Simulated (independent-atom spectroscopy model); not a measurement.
**X-ray reflectivity of SrTiO₃ / NiO / CaF₂ / Al₂O₃**

Calculated: specular X-ray reflectivity by Parratt recursion with Névot-Croce roughness and Henke factors; no beam divergence or background; θ is the grazing angle of incidence, not 2θ. Photon energy 8047.8 eV; layers from the top.

| layer | density (g/cm³) | thickness (nm) | roughness of its top (nm) |
| --- | --- | --- | --- |
| SrTiO₃ | 4.95 | 6.42 | 0.29 |
| NiO | 6.58 | 10 | 0.32 |
| CaF₂ | 3.17 | 10.8 | 0.7 |
| Al₂O₃ | 3.95 | substrate | 0.21 |

(θ (°), log₁₀ R): (0.090, -0.01), (0.130, -0.02), (0.170, -0.02), (0.210, -0.03), (0.250, -0.04), (0.290, -0.12), (0.330, -0.18), (0.370, -0.50), (0.410, -1.68), (0.450, -2.22), (0.490, -1.75), (0.530, -1.72), (0.570, -1.97), (0.610, -2.74), (0.650, -2.60), (0.690, -2.12), (0.730, -2.09), (0.770, -2.31), (0.810, -2.66), (0.850, -2.97), (0.890, -3.30), (0.930, -3.41), (0.970, -3.12), (1.010, -3.05), (1.050, -3.34), (1.090, -4.30), (1.130, -4.03), (1.170, -3.54), (1.210, -3.49), (1.250, -3.53), (1.290, -3.51), (1.330, -3.59), (1.370, -3.89), (1.410, -4.07), (1.450, -3.79), (1.490, -3.68), (1.530, -3.84), (1.570, -4.21), (1.610, -4.44), (1.650, -4.48), (1.690, -4.73), (1.730, -4.79), (1.770, -4.46), (1.810, -4.42), (1.850, -4.71), (1.890, -4.92), (1.930, -4.56), (1.970, -4.42), (2.010, -4.52), (2.050, -4.65)

The reflectivity stays below one half from 0.37° on. Away from its ends the grid shows 7 minima deeper than 0.02 in log₁₀ R, and log₁₀ R is -4.7 at 2.05°.
